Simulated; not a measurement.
Te2Pt:
```
CELL_PARAMETERS angstrom
      4.04796     0.00000     0.00000
     -2.02398     3.50564     0.00000
      0.00000     0.00000     5.49644
ATOMIC_POSITIONS crystal
  Te 0.66667 0.33333 0.75157
  Te 0.33333 0.66667 0.24843
  Pt 0.00000 0.00000 0.00000
```

Relaxed with r²SCAN.

Task: Which orbitals make up the states near the Fermi level in DFT-r²SCAN with PAW potentials?

Result: Within 0.5 eV of the Fermi level: Te 5p 65 %, Pt 5d 25 %, Te 5s 5 %. Projections are on Löwdin-orthogonalised atomic valence shells; empty p or d shells of many metals are not among them.

Task: Tabulate the density of states.

Result: States/eV per cell of 3 atoms, in 0.25 eV bins, energy from the Fermi level.

```tsv
E (eV)	total	Te 5p	Pt 5d	Pt 6s
-7.85	0.00	0.00	0.00	0.00
-7.60	0.00	0.00	0.00	0.00
-7.35	0.04	0.02	0.01	0.01
-7.10	0.57	0.34	0.10	0.11
-6.85	1.41	0.81	0.25	0.28
-6.60	1.97	1.14	0.38	0.36
-6.35	2.47	1.35	0.87	0.15
-6.10	2.16	1.18	0.83	0.07
-5.85	3.81	1.74	1.90	0.07
-5.60	4.91	1.91	2.81	0.08
-5.35	4.71	1.88	2.44	0.16
-5.10	2.12	0.82	1.08	0.07
-4.85	1.74	0.65	0.97	0.05
-4.60	3.77	1.26	2.25	0.10
-4.35	6.08	1.54	4.21	0.08
-4.10	3.48	0.61	2.76	0.02
-3.85	1.58	0.20	1.34	0.02
-3.60	6.20	0.78	4.98	0.27
-3.35	2.50	0.88	1.36	0.11
-3.10	2.48	1.24	1.06	0.06
-2.85	2.76	1.48	1.14	0.04
-2.60	2.70	1.63	0.95	0.02
-2.35	2.05	1.27	0.68	0.01
-2.10	2.08	1.37	0.59	0.01
-1.85	2.63	1.88	0.58	0.02
-1.60	1.94	1.46	0.35	0.01
-1.35	1.51	1.19	0.22	0.01
-1.10	1.51	1.25	0.17	0.01
-0.85	0.96	0.79	0.11	0.01
-0.60	0.62	0.49	0.08	0.00
-0.35	0.53	0.42	0.07	0.00
-0.10	0.71	0.47	0.17	0.00
0.15	1.47	0.91	0.41	0.02
0.40	1.61	1.01	0.44	0.02
0.65	1.74	1.13	0.45	0.02
0.90	1.92	1.30	0.47	0.02
1.15	2.10	1.48	0.47	0.03
1.40	2.63	1.89	0.55	0.04
1.65	2.33	1.71	0.48	0.02
1.90	1.79	1.34	0.38	0.01
2.15	0.41	0.31	0.08	0.00
2.40	0.00	0.00	0.00	0.00
2.65	0.00	0.00	0.00	0.00
2.90	0.03	0.01	0.00	0.01
3.15	0.32	0.09	0.01	0.13
3.40	0.78	0.24	0.02	0.30
3.65	1.71	0.54	0.06	0.58
3.90	1.67	0.50	0.04	0.52
4.15	1.28	0.34	0.02	0.36
4.40	1.23	0.32	0.02	0.34
4.65	0.91	0.18	0.01	0.21
```

Space group P-3m1. The cell was relaxed with r²SCAN under the symmetry of its start. No spin polarisation was allowed. A crystal of weakly bound layers computed without a dispersion correction: the cell and the soft elastic constants depend strongly on that. Scalar-relativistic: spin–orbit coupling is off unless named, which matters more the heavier the elements.

Potentials: the later of the program's two PAW sets.
